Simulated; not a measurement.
**Question.** Write an input for a single-point calculation of AcSb3 with PBE (scalar-relativistic), a cutoff of 600 eV (density cutoff 5 times that), a Γ-centred 8×8×8 mesh and Gaussian smearing of 0.05 eV, without spin polarisation. Forces, stress and eigenvalues are wanted. The structure:
```
CELL_PARAMETERS angstrom
5.1042896116 0.0000000000 0.0000000000
0.0000000000 5.1042896116 0.0000000000
0.0000000000 0.0000000000 5.1042896116
ATOMIC_POSITIONS crystal
Ac 0.0000000000 0.0000000000 0.0000000000
Sb 0.0000000000 0.5000000000 0.5000000000
Sb 0.5000000000 0.5000000000 0.0000000000
Sb 0.5000000000 0.0000000000 0.5000000000
```

**Answer.** 
```yaml
crystal:
  lattice:
    - [5.1042896116, 0.0, 0.0]
    - [0.0, 5.1042896116, 0.0]
    - [0.0, 0.0, 5.1042896116]
  atoms:
    - { symbol: Ac, position: [0.0, 0.0, 0.0] }
    - { symbol: Sb, position: [0.0, 0.5, 0.5] }
    - { symbol: Sb, position: [0.5, 0.5, 0.0] }
    - { symbol: Sb, position: [0.5, 0.0, 0.5] }
basis:
  ecutwfc: 600
  ecutrho_ratio: 5
kpoints:
  mp_grid: { grid: [8, 8, 8] }
hamiltonian:
  xc: pbe
scf:
  occupations: { method: gaussian, width: 0.05 }
output:
  forces: true
  stress: true
  eigenvalues: true
```

Run as written, it has 66 valence electrons, 4385 plane waves at Γ, 48 symmetry operations and 35 irreducible k-points; it took 8 SCF iterations in all. 

This is a trial structure made by placing the elements on a prototype's sites, so it needn't be the stable form.

The PBE single point behind this (4 atoms in its input) took 19 s (wall time) on 2 threads (processor not recorded). The program was a development build.
